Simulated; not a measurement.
**Property card for two-dimensional Ru**

Ru:
```yaml
crystal:
  lattice:
    - [3.52709, 0.00000, 0.00000]
    - [-1.76355, 3.05455, 0.00000]
    - [0.00000, 0.00000, 28.00000]
  atoms:
    - { symbol: Ru, position: [0.33333, 0.66667, 0.48097] }
    - { symbol: Ru, position: [0.66667, 0.33333, 0.51903] }
```
The run is spin-polarised; directions of the spins, atom by atom: up up.
Free-standing layer in the xy plane with vacuum along z and no interaction between images.

Method: the unnamed program at the PBE level (PAW). Lattice and atoms are relaxed at this level; other levels are named.

**Structure**

```
Item                                        Result
-------------------------------------  -----------
In-plane lattice                       a = 3.527 Å
Distance between the outermost nuclei       1.07 Å
```

**Electronic structure**

```
Quantity                Result
--------------------  --------
Electronic character  metallic
Work function          4.22 eV
```

**Magnetism**

```
Item                      Result
--------------  ----------------
Magnetic order     ferromagnetic
Net moment      0.25 μB per atom
```

Space group P-3m1 (buckled honeycomb). The layer was typed in or built on a layer type; whether it exists free-standing was not checked. The PBE relaxation kept the symmetry of its start; whether a distortion lowers the energy is not shown. Magnetic state: ferromagnetic, not a proven ground state.

Potentials: the later of the program's two PAW sets.
